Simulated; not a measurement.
KNbO$_{3}$:
```
KNbO3
1.0
    2.86843     1.65609     2.35474
   -2.86843     1.65609     2.35474
    0.00000    -3.31218     2.35474
K Nb O
1 1 3
Direct
  0.98756   0.98756   0.98756
  0.50090   0.50090   0.50090
  0.96460   0.47021   0.47021
  0.47021   0.96460   0.47021
  0.47021   0.47021   0.96460
```

This is the PBE-relaxed structure. Cartesian axes are those of the cell as given.

Problem. All from plane-wave PAW PBE, unless another level is named. Give the highest zone-centre frequency (without LO–TO term).

Solution. 587 cm⁻¹.

Problem. Give the piezoelectric stress constants (proper, relaxed ions, C/m²).

Solution. e15 = e24 = 4.40, e16 = e21 = 2.60, e22 = -2.60, e31 = e32 = 2.18, e33 = 2.94.

Problem. What about the bulk modulus (Birch–Murnaghan fit)?

Solution. 100 GPa.

Problem. What about the elastic constants (relaxed ions, GPa)?

Solution. C11 = 195, C12 = 69.6, C13 = 43.0, C14 = -34.4, C33 = 191, C44 = 23.7.

Space group R3m. This is a known low-temperature phase of the composition, computed here at zero pressure and temperature. Symmetry was held in the PBE relaxation; of distortions, only those at the zone centre were tested. The run is not spin-polarised.

Potentials: the later of the program's two PAW sets.
